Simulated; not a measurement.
Values for one crystal, relaxed and computed with an electronic-structure code at the r²SCAN level (PAW); other levels are named.

| Item | Value |
|---|---|
| Volume per atom | 31.86 Å³ |
| Band gap | 0.30 eV (indirect) |
| Formation energy from the elements (no fitted shifts) | -1.10 eV/atom |
| Conduction-band minimum | at L (3 equivalent valleys) |
| Smallest direct gap on the standard path | 0.71 eV |
| Valence-band maximum | at T |

**Question.** Which compound is it?
A. BeS, zinc blende
B. ScTlTe2, R-3m (Sc on 3a, Tl on 3b, Te on 6c)
C. TePb, rock salt
D. NiS, NiAs type

**Answer.** B, ScTlTe2, R-3m (Sc on 3a, Tl on 3b, Te on 6c)

The first step of the workflow began from a Materials Project structure, measured or hypothetical; the Crystallography Open Database copy checked does not list it. Whether it is the stable phase at ambient conditions was not checked. The r²SCAN relaxation kept the symmetry of its start; whether a distortion lowers the energy is not shown. The run is not spin-polarised. The references are the lowest solids computed at this level, not always the standard phases. Spin–orbit coupling is left out wherever it is not named.

Potentials: the later of the program's two PAW sets.
